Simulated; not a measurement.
Consider the following.

ScSiO:
Space group P4/nmm, origin choice 1 (No. 129); a = 3.2635 Å, b = 3.2635 Å, c = 7.5404 Å, α = 90.00°, β = 90.00°, γ = 90.00°

```tsv
atom	site	symmetry	x	y	z
Sc	2c	4mm	0.5000	0.0000	0.3337
Si	2a	-4m2	0.0000	0.0000	0.0000
O	2c	4mm	0.0000	0.5000	0.3889
```

This is the PBE-relaxed structure.

**Question.** All from plane-wave PAW PBE, unless another level is named. Predict the electronic character.

**Answer.** metallic (no gap).

**Question.** Give the formation energy from the elements (no fitted shifts).

**Answer.** -1.86 eV/atom.

**Question.** What about the density of states at the Fermi level?

**Answer.** 0.36 states/eV per atom (mean over ±0.08 eV).

The start of the workflow was typed in or built on a structure type; neither database checked (COD, Materials Project) lists it. Whether it is the stable phase at ambient conditions was not checked. Symmetry was held in the PBE relaxation; its stability against distortions is not shown here. No spin polarisation was allowed. The references are the lowest solids computed at this level, not always the standard phases (solids in place of the gases).

Potentials: the earlier of the program's two PAW sets.
